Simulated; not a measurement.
With DFT-PBEsol with PAW potentials, HfO2 in the orthorhombic phase (Pbca; Hf on 8c, O on 8c, O on 8c) relaxes to a = 5.046 Å, b = 9.981 Å, c = 5.218 Å. O on 8c has 3 nearest neighbours from 2.04 Å (trigonal planar). Against the elements it lies at -3.51 eV/atom, with no fitted shifts.

The Kohn–Sham gap is 4.23 eV (indirect). The electron mass is 0.93, 0.93, 2.1 mₑ (principal values).

The bulk modulus is 226 GPa. The elastic constants imply a Debye temperature near 496 K. Born charges are Hf +5.24, O -2.65 to -2.59 e.

The first step of the workflow began from a Materials Project structure, measured or hypothetical; the Crystallography Open Database files this formula in space group No. 61, but the cells were not matched. It is not the phase usual at ambient conditions (space group No. 14, 29). Symmetry was held in the PBEsol relaxation; whether a distortion lowers the energy is not shown. The run is not spin-polarised. The references are the lowest solids computed at this level, not always the standard phases (solids in place of the gases). Spin–orbit coupling is left out wherever it is not named.

Potentials: the later of the program's two PAW sets.
